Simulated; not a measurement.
Input file for the program:

Input:
```yaml
crystal:
  lattice:
    - [-2.0364851809, 2.0364851809, 5.002944911]
    - [2.0364851809, -2.0364851809, 5.002944911]
    - [2.0364851809, 2.0364851809, -5.002944911]
  atoms:
    - { symbol: Ca, position: [0.0, 0.0, 0.0] }
    - { symbol: Si, position: [0.6273409537, 0.6273409537, 0.0] }
    - { symbol: Si, position: [0.3726590463, 0.3726590463, 0.0] }
    - { symbol: Rh, position: [0.75, 0.25, 0.5] }
    - { symbol: Rh, position: [0.25, 0.75, 0.5] }
kpoints:
  mp_grid: { grid: [14, 14, 14] }
  band_path:
    path:
      - [[0.0, 0.0, 0.0], [0.0, 0.0, 0.5], [0.25, 0.25, 0.25], [0.0, 0.5, 0.0], [0.0, 0.0, 0.0], [0.5, 0.5, -0.5], [0.2914239087, 0.7085760913, -0.2914239087]]  # Γ-X-P-N-Γ-M-S
      - [[-0.2914239087, 0.2914239087, 0.2914239087], [0.0, 0.0, 0.0]]  # S_0-Γ
      - [[0.0, 0.0, 0.5], [-0.0828478173, 0.0828478173, 0.5]]  # X-R
      - [[0.5, 0.5, -0.0828478173], [0.5, 0.5, -0.5]]  # G-M
    npoints: 12
hamiltonian:
  xc: r2scan
  pseudopotentials: { kind: paw }
scf:
  n_extra_bands: 10
  convergence: { dr2_threshold: 0.0000000001 }
  occupations: { method: gaussian, width: 0.05 }
checkpoint: { write: metal.run }
output:
  forces: true
  stress: true
  eigenvalues: true
  cutoff_correction: 700 eV
  dos:
    e_range: [-15.0, 12.0]
    de: 0.05
    nscf_kmesh: { grid: [21, 21, 21] }
    projected: { site_lists: { cell: [Ca, Rh, Si] } }
```

Output (shortened):

```
basis.fft_grid_basis auto: the FFT boxes are laid along the combinations [[1, 0, 1], [0, 1, 1], [0, 0, 1]] of the cell's own vectors, 4.073, 4.073 and 5.773 Å …
Pseudopotential: Ca, paw, valence charge 10
Pseudopotential: Si, paw, valence charge 4
Pseudopotential: Rh, paw, valence charge 17
Functional definition: r2SCAN
Crystal: 5 atoms, lattice volume = 82.994 Å³
Basis set: ecut = 500 eV, 2131 PW (Γ), FFT grids on a1+a3, a2+a3, a3, exchange–correlation on 120×120×180 points (64 copies of the dense FFT grid, shifted against one another)
Bands: 36, of which v1, the nominal top of the filled ones, is band 26 counted from 1 (25 counted from 0)
Symmetry: 16 space group operations
Space group: I4/mmm (ITA 139), of the structure as read, at distance tolerance 4.4e-5 Å
k-points: 244 of 2744
SCF iter   1: F=—  HF=-15935.513213 eV  |F-HF|=—  |Δ(HF+E_count)|=         —  Δρ=8.33e-3  dr2=6.84e-2  dr2_τ=5.06e-2  ethr=1.77e-3  ⟨swp⟩=6.9  Hψ=41724  notcnv=0  defer=138
preconditioner: auto → Kerker (q_TF=auto, 2.524 Å⁻¹)
SCF iter   2: F=—  HF=-15935.583751 eV  |F-HF|=—  |Δ(HF+E_count)|=   7.05e-2  Δρ=5.11e-3  dr2=1.49e-2  dr2_τ=2.01e-3  ethr=1.32e-4  ⟨swp⟩=2.4  Hψ=15875  notcnv=0  defer=947
SCF iter   3: F=—  HF=-15935.582354 eV  |F-HF|=—  |Δ(HF+E_count)|=   1.40e-3  Δρ=1.87e-3  dr2=4.96e-3  dr2_τ=1.49e-4  ethr=2.86e-5  ⟨swp⟩=3.0  Hψ=15109  notcnv=0  defer=947
SCF iter   4: F=—  HF=-15935.581566 eV  |F-HF|=—  |Δ(HF+E_count)|=   7.89e-4  Δρ=5.97e-4  dr2=3.61e-4  dr2_τ=1.94e-5  ethr=9.54e-6  ⟨swp⟩=2.5  Hψ=11620  notcnv=0  defer=947
SCF iter   5: F=—  HF=-15935.581592 eV  |F-HF|=—  |Δ(HF+E_count)|=   2.63e-5  Δρ=1.57e-4  dr2=3.27e-5  dr2_τ=7.42e-7  ethr=6.95e-7  ⟨swp⟩=2.2  Hψ=11506  notcnv=0  defer=947
SCF iter   6: F=—  HF=-15935.581591 eV  |F-HF|=—  |Δ(HF+E_count)|=   7.67e-7  Δρ=3.66e-5  dr2=1.05e-6  dr2_τ=1.03e-7  ethr=6.29e-8  ⟨swp⟩=2.0  Hψ=11930  notcnv=0  defer=947
SCF iter   7: F=—  HF=-15935.581593 eV  |F-HF|=—  |Δ(HF+E_count)|=   1.31e-6  Δρ=7.48e-6  dr2=3.45e-8  dr2_τ=1.45e-9  ethr=2.03e-9  ⟨swp⟩=2.0  Hψ=11806  notcnv=0  defer=947
SCF iter   8: F=—  HF=-15935.581593 eV  |F-HF|=—  |Δ(HF+E_count)|=   1.67e-8  Δρ=2.24e-6  dr2=4.65e-9  dr2_τ=1.93e-10  ethr=6.63e-11  ⟨swp⟩=2.0  Hψ=12103  notcnv=0  defer=947
SCF iter  10: F=-15935.581593 eV  HF=-15935.581593 eV  |F-HF|=5.28e-11  |Δ(HF+E_count)|=  2.53e-10  Δρ=2.93e-7  dr2=7.99e-11  dr2_τ=3.10e-12  ethr=1.00e-12  ⟨swp⟩=8.4  Hψ=46038  notcnv=0
SCF 1 converged in 10 iterations: F = -15935.581593 eV  dr2 = 7.99e-11
NSCF: frozen V_eff on 112 k-points
NSCF: frozen V_eff on 726 k-points
SCF converged after 10 iterations
Free energy (F): -15935.581593 eV
Harris-Foulkes:  -15935.581593 eV  (|F-HF|=5.28e-11)
Internal energy: -15935.579986 eV  (E = F + TS)
E sigma→0 (E₀):  -15935.580789 eV
Entropy (-TS):   -0.001607 eV (-0.321 meV/atom)
Estimated correction to a cutoff of 700 eV: -0.004260 eV
Fermi energy:    13.539250 eV
--- Per-component energies (eV) ---
  E_band       = -533.308420
  E_kinetic    = 1515.165232
  E_local      = -5801.973044  (includes V_loc(G=0)·N_el)
  E_nonlocal   = 821.177977
  E_hartree    = 2209.712078
  E_xc         = -678.077183
  E_vxc        = -929.857923  (∫ρ·V_xc dr)
  E_paw        = -9111.564339  (= ΣΔE_a)
  E_vpaw       = -616.579532  (= ΣTr[D̂ρ^β])
  E_aug_tail   = 0.001255  (compensation charges beyond the density's cutoff)
  E_vtau       = 59.332911  (kinetic-family band-sum trace: ∫τ·v_τ [+ j·A + Jᵃ·Aᵃ] dr)
  E_ewald      = -4888.908511
  E_core_change = -1.113450  (= ΣΔE_core)
  E_smearing   = -0.001607  (= −TS)
  E_closure    = 0.000000  (closes the sum)
  Σ components = -15935.581593   (vs F -15935.581593, Δ=0.00e0)
  [band-id]    e_kinetic+e_local+e_nonlocal+2·e_hartree+e_vxc+e_vpaw+e_augmentation_tail+e_vtau = -533.308967   (vs E_band -533.308420, Δ=-5.47e-4)
--- Forces (eV/Å), atoms counted from 1 ---
  atom   1  Ca     0.00000000     0.00000000     0.00000000
  atom   2  Si     0.00000000     0.00000000     0.00185016
  atom   3  Si     0.00000000     0.00000000    -0.00185016
  atom   4  Rh     0.00000000     0.00000000     0.00000000
  atom   5  Rh     0.00000000     0.00000000     0.00000000
  max |Σ_I F_I| component: 9.68e-17 eV/Å
--- Stress (GPa, compression-positive) ---
       -0.004089       0.000000       0.000000
        0.000000      -0.004089       0.000000
        0.000000       0.000000       0.000746
  P = ⅓ Tr σ = -0.0025 GPa (-0.025 kbar)
--- Band table (eV; the first three rows and the last of 244) ---
  k-point 0: bands = ["-67.5002", "-67.4644", "-34.7598", "-34.7598", "-34.5633", "-34.5633", "-34.5170", "-34.4705", "-28.7715", "-8.9514", "-8.9514", "-8.9099", "2.4231", "5.3008", "7.2608", "8.5753", "8.5753", "8.6762", "10.2687", "10.8295", "10.8295", …
  k-point 1: bands = ["-67.4993", "-67.4653", "-34.7611", "-34.7492", "-34.5745", "-34.5623", "-34.5158", "-34.4716", "-28.7711", "-8.9552", "-8.9540", "-8.9093", "2.5100", "5.3384", "7.3459", "8.4442", "8.6370", "8.8028", "10.0341", "10.7584", "11.1028", …
  k-point 2: bands = ["-67.4968", "-67.4677", "-34.7649", "-34.7194", "-34.6059", "-34.5595", "-34.5125", "-34.4747", "-28.7702", "-8.9652", "-8.9614", "-8.9076", "2.7562", "5.4421", "7.5574", "8.2645", "8.8144", "9.0241", "9.7159", "10.4340", "11.2841", …
  k-point 243: bands = ["-67.5002", "-67.4644", "-34.7598", "-34.7598", "-34.5633", "-34.5633", "-34.5175", "-34.4704", "-28.7705", "-8.9501", "-8.9501", "-8.9217", "3.6243", "3.7190", "7.3126", "8.6871", "8.6871", "8.7012", "9.5510", "10.5066", "10.5066", …
```

Cost: about 3 core-minutes (a rough figure) on shared cores.

The first step of the workflow began from a Materials Project structure, measured or hypothetical; the Crystallography Open Database copy checked does not list it. Its standing as an ambient phase is unchecked. The cell was relaxed with r²SCAN under the symmetry of its start; its stability against distortions is not shown here. No spin polarisation was allowed. Spin–orbit coupling is left out wherever it is not named.

Potentials: the later of the program's two PAW sets.

The program is a plane-wave DFT code.
